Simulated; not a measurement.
Calculated with an electronic-structure code: LaNi₂O₄, settings compared

Run with:

```bash
dft run input.yaml --threads 1 --pin off --max-ram 2560MiB --backend cpu --events-out ev --progress --plain --runs-dir out
```

The input file (plane waves):

```yaml
crystal:
  lattice:
    - [3.554281, 0.0, 0.0]
    - [-1.777141, 3.078101, 0.0]
    - [0.0, -2.052064, 8.705097]
  atoms:
    - { symbol: La, position: [0.0, 0.0, 0.0] }
    - { symbol: Ni, position: [0.21518, 0.43036, 0.64554] }
    - { symbol: Ni, position: [0.78482, 0.56964, 0.35446] }
    - { symbol: O, position: [0.1281, 0.2562, 0.3843] }
    - { symbol: O, position: [0.8719, 0.7438, 0.6157] }
    - { symbol: O, position: [0.2926, 0.5852, 0.8778] }
    - { symbol: O, position: [0.7074, 0.4148, 0.1222] }
  symmetry: { tolerance: 0.0003 }
kpoints:
  mp_grid: { grid: [6, 6, 6], shift: [0, 0, 0] }
magnetization:
  spin_polarized: false
scf:
  occupations: { method: fermi_dirac }
hamiltonian:
  pseudopotentials: { kind: paw }
  xc: r2scan
basis:
  ecutwfc: 500
output:
  forces: true
  stress: true
  eigenvalues: true
  write_density: true
  write_potential: true
  elf: true
  volumetric_format: npy
relax:
  max_steps: 40
  cell: {}
```

Origin of the cell: a known structure type with other elements, at an estimated volume, so it need not be a known compound.

The smearing width isn't typed, so it takes its default of 0.1 eV.

Output of this run (shortened):

```
Warning: crystal.lattice misses the space group found at crystal.symmetry.tolerance 3.0e-4 in a digit that the deck types, which is why this is a warning: making the lattice exact moves one o […]
Pseudopotentials: kind: paw
Pseudopotential: La, paw, valence charge 11, recommended cutoff 500 eV (meta_gga), La.paw
Pseudopotential: Ni, paw, valence charge 18, recommended cutoff 500 eV (meta_gga), Ni.paw
Pseudopotential: O, paw, valence charge 6, recommended cutoff 500 eV (meta_gga), O.paw
Functional definition: r2SCAN
  exchange = r2scan_x(k0 = k0, k1 = k1, a1 = a1)
  correlation = r2scan_c
Crystal: 7 atoms, lattice volume = 95.238 Å³
Basis set: ecut = 500 eV, 2437 PW (Γ), exchange–correlation on 108×108×288 points (64 copies of the dense FFT grid, shifted against one another)
Bands: 43, of which v1, the nominal top of the filled ones, is band 36 counted from 1 (35 counted from 0)
[… 12 lines left out …]
Initial density: superposition of atomic densities (neutral atoms: chi_scale 0, normalization atom), corrected by the library's trained network
Functional: x = r2scan, c = r2scan; τ floored in thin density (d = 2e-4 eV/Å³)
SCF iter   1: F=—  HF=-20229.627842 eV  Δρ=2.84e-2  dr2=2.34e-1  dr2_τ=2.42e-1  defer=6
SCF iter   2: F=—  HF=-20229.883981 eV  Δρ=2.63e-2  dr2=1.95e-1  dr2_τ=1.50e-2  defer=32
SCF iter   3: F=—  HF=-20229.826405 eV  Δρ=4.56e-3  dr2=7.80e-3  dr2_τ=3.22e-4  defer=31
SCF iter   4: F=—  HF=-20229.825652 eV  Δρ=1.20e-3  dr2=1.18e-3  dr2_τ=3.12e-5  defer=31
SCF iter   5: F=—  HF=-20229.825582 eV  Δρ=9.04e-4  dr2=5.49e-4  dr2_τ=2.64e-5  defer=31
SCF iter   6: F=—  HF=-20229.825503 eV  Δρ=2.67e-4  dr2=2.57e-5  dr2_τ=3.05e-6  defer=31
SCF iter   7: F=—  HF=-20229.825502 eV  Δρ=1.22e-4  dr2=1.22e-5  dr2_τ=2.35e-7  defer=31
SCF iter   8: F=—  HF=-20229.825501 eV  Δρ=2.71e-5  dr2=5.62e-7  dr2_τ=2.11e-8  defer=31
SCF iter   9: F=-20229.825501 eV  HF=-20229.825501 eV  Δρ=8.04e-6  dr2=3.26e-8  dr2_τ=1.74e-9
relax step   1: F+E_penalty+E_count = -20229.825501 eV  Δ(F+E_penalty+E_count) = +0.000e0 eV  max|allowed force component| = 2.884e0 eV/Å  Δτ_max = 0.0000 Å  P = -4.923 GPa  Ω = 95.238 Å³  (9 […]
relax step   2: F+E_penalty+E_count = -20231.021749 eV  Δ(F+E_penalty+E_count) = -1.196e0 eV  max|allowed force component| = 1.459e0 eV/Å  Δτ_max = 0.1970 Å  P = -9.126 GPa  Ω = 93.975 Å³  en […]
relax step   3: F+E_penalty+E_count = -20231.645076 eV  Δ(F+E_penalty+E_count) = -6.233e-1 eV  max|allowed force component| = 3.559e-1 eV/Å  Δτ_max = 0.0822 Å  P = +0.294 GPa  Ω = 89.236 Å³ […]
relax step   4: F+E_penalty+E_count = -20231.731349 eV  Δ(F+E_penalty+E_count) = -8.627e-2 eV  max|allowed force component| = 2.744e-1 eV/Å  Δτ_max = 0.0519 Å  P = +0.021 GPa  Ω = 90.120 Å³ […]
relax step   5: F+E_penalty+E_count = -20231.740250 eV  Δ(F+E_penalty+E_count) = -8.901e-3 eV  max|allowed force component| = 2.151e-1 eV/Å  Δτ_max = 0.0406 Å  P = -0.141 GPa  Ω = 89.987 Å³ […]
relax step   6: F+E_penalty+E_count = -20231.742493 eV  Δ(F+E_penalty+E_count) = -2.243e-3 eV  max|allowed force component| = 8.667e-2 eV/Å  Δτ_max = 0.0088 Å  P = +0.009 GPa  Ω = 89.900 Å³ […]
relax step   7: F+E_penalty+E_count = -20231.742758 eV  Δ(F+E_penalty+E_count) = -2.649e-4 eV  max|allowed force component| = 3.542e-3 eV/Å  Δτ_max = 0.0035 Å  P = -0.007 GPa  Ω = 89.941 Å³ […]
relax step   8: F+E_penalty+E_count = -20231.738366 eV  Δ(F+E_penalty+E_count) = +4.391e-3 eV  max|allowed force component| = 2.919e-3 eV/Å  Δτ_max = 0.0000 Å  P = -0.005 GPa  Ω = 89.941 Å³  stress off target by 6.68e-3 GPa […]
SCF 8 converged in 8 iterations: F = -20231.738366 eV  dr2 = 5.31e-12
basis re-selected at this cell: Δ(F+E_penalty+E_count) = +4.391e-3 eV, ΔP = +0.002 GPa vs the last step (what re-selecting the basis moved, of the pressure what is left beyond the Pulay corre […]
SCF converged after 8 iterations
Free energy (F): -20231.738366 eV
Harris-Foulkes:  -20231.738366 eV  (|F-HF|=7.28e-12)
Internal energy: -20231.638390 eV  (E = F + TS)
E sigma→0 (E₀):  -20231.688378 eV
Entropy (-TS):   -0.099977 eV (-14.282 meV/atom)
Fermi energy:    10.150309 eV
--- Per-component energies (eV) ---
  E_band       = -923.433806
  E_kinetic    = 1451.391694
  E_local      = -12225.312639  (includes V_loc(G=0)·N_el)
  E_nonlocal   = 1572.945362
  E_hartree    = 5184.038424
  E_xc         = -580.395991
  E_vxc        = -811.497151  (∫ρ·V_xc dr)
  E_paw        = -9366.266941  (= ΣΔE_a)
  E_vpaw       = -1330.530967  (= ΣTr[D̂ρ^β])
  E_aug_tail   = 0.004166  (compensation charges beyond the density's cutoff)
  E_vtau       = 51.488806  (kinetic-family band-sum trace: ∫τ·v_τ [+ j·A + Jᵃ·Aᵃ] dr)
  E_ewald      = -6267.383077
  E_core_change = -0.659388  (= ΣΔE_core)
  E_smearing   = -0.099977  (= −TS)
  Σ components = -20231.738366   (vs F -20231.738366, Δ=0.00e0)
--- Forces (eV/Å), atoms counted from 1 ---
  atom   1  La    -0.000000    -0.000000     0.000000
  atom   2  Ni    -0.000000     0.000000     0.002919
  atom   3  Ni     0.000000    -0.000000    -0.002919
  atom   4  O      0.000000    -0.000000    -0.002023
  atom   5  O     -0.000000     0.000000     0.002023
  atom   6  O     -0.000000     0.000000     0.001975
  atom   7  O      0.000000    -0.000000    -0.001975
  max |Σ_I F_I| component: 1.85e-17 eV/Å
--- Stress (GPa, compression-positive) ---
       -0.006676       0.000000      -0.000000
        0.000000      -0.006676       0.000000
       -0.000000       0.000000      -0.002903
  P = ⅓ Tr σ = -0.0054 GPa (-0.054 kbar)
--- Relaxed structure (7 steps of the walk, 7 accepted, 1 SCFs on fresh bases) ---
  F+E_penalty+E_count = -20231.738366 eV   max|allowed force component| = 2.919e-3 eV/Å   (the final SCF, on the basis selected at the relaxed cell)
  cell:  # Å, volume = 89.9414 Å³
    - [3.661999, 2.974e-7, 7.011e-8]
    - [-1.831000, 3.171384, -6.422e-7]
    - [2.344e-8, -2.114255, 7.744486]
  atoms:
    - { symbol: La, position: [0.0, 0.0, 1.494e-19] }
    - { symbol: Ni, position: [0.207591, 0.415182, 0.622773] }
    - { symbol: Ni, position: [0.792409, 0.584818, 0.377227] }
    - { symbol: O, position: [0.128470, 0.256939, 0.385409] }
    - { symbol: O, position: [0.871530, 0.743061, 0.614591] }
    - { symbol: O, position: [0.285777, 0.571554, 0.857332] }
    - { symbol: O, position: [0.714223, 0.428446, 0.142668] }
```

The same input was run again with these changes:

1. `scf.occupations.method` fermi_dirac → tetrahedron_uncorrected
2. `magnetization` { spin_polarized: false } → { spin_polarized: true } (starts: small); typed moments: La1 0.2, Ni2 0.2, Ni3 0.2, O4 0.2, O5 0.2, O6 0.2, O7 0.2
3. `scf.occupations.method` fermi_dirac → cold; `scf.occupations.width` default → 0.001; `basis.ecutwfc` 500 → "200 eV"
4. `accuracy` default → "yes please"; `scf.max_iter` default → 80

```csv
run,end,SCF iterations,volume (Å³/atom),max force component (eV/Å),moment (μB),ΔE(σ→0) (meV/atom)
base,converged,61,12.85,0.003,–,0
1,converged,74,12.85,0.007,–,5.28
2,converged,127,13.17,0.005,3.44,10.72
3,SCF not converged,781,–,–,–,–
4,input refused,0,–,–,–,–
```

Energies are compared only where functional, datasets, charge and starting cell are the same.

Run 2 relaxed to another structure than the base run, so its differences aren't those of the setting alone.

Caveats of the base run: no spin polarisation, so a magnetic state may lie lower; no spin-orbit coupling, though heavy elements are present; the k mesh is coarse if the cell is a metal; the relaxation held the start's symmetry, so the end may be a saddle point.

Run 1: forces and stress under tetrahedra may miss the slope of the energy.
Run 2: one start, so the magnetic state may not be the lowest.

The base run ran for 100 s on 1 thread of Intel(R) Xeon(R) 6975P-C (Granite Rapids), on a shared host, peak memory 0.77 GiB, from the program's own first density.
